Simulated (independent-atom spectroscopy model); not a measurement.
Calculated: specular X-ray reflectivity by Parratt recursion with Névot-Croce roughness and Henke factors; no beam divergence or background; θ is the grazing angle of incidence, not 2θ. Photon energy 17479.3 eV (λ = 0.7093 Å).

Problem. A film of V lies on Si (density 2.33 g/cm³, roughness 0.51 nm). What thickness, density and surface roughness give this curve?

(θ (°), log₁₀ R): (0.090, -0.02), (0.130, -0.13), (0.170, -0.53), (0.210, -1.57), (0.250, -2.21), (0.290, -1.91), (0.330, -2.21), (0.370, -3.01), (0.410, -3.10), (0.450, -2.81), (0.490, -2.97), (0.530, -3.52), (0.570, -3.81), (0.610, -3.48), (0.650, -3.50), (0.690, -3.85), (0.730, -4.25), (0.770, -4.04), (0.810, -3.95), (0.850, -4.14), (0.890, -4.48), (0.930, -4.49), (0.970, -4.36), (1.010, -4.43), (1.050, -4.67), (1.090, -4.80), (1.130, -4.73), (1.170, -4.73), (1.210, -4.87), (1.250, -5.01), (1.290, -5.02), (1.330, -5.01), (1.370, -5.08), (1.410, -5.20), (1.450, -5.26), (1.490, -5.26), (1.530, -5.30), (1.570, -5.38), (1.610, -5.45), (1.650, -5.48), (1.690, -5.51), (1.730, -5.56), (1.770, -5.62), (1.810, -5.66), (1.850, -5.70), (1.890, -5.74), (1.930, -5.79), (1.970, -5.83), (2.010, -5.87), (2.050, -5.91), (2.090, -5.95), (2.130, -6.00), (2.170, -6.03), (2.210, -6.07), (2.250, -6.11), (2.290, -6.15), (2.330, -6.19), (2.370, -6.22), (2.410, -6.26), (2.450, -6.30)

Solution. The curve was made with thickness 11.4 nm, density 5.54 g/cm³ and roughness 0.1 nm. In a fit the fringe spacing fixes the thickness, the fringe contrast, and the critical angle where the film's is the higher one, the density, and the decay at high angle the roughness. Three successive clear minima on this grid, from 0.73° to 1.09°, give λ/(2Δsin θ) ≈ 11 nm without a refraction correction.
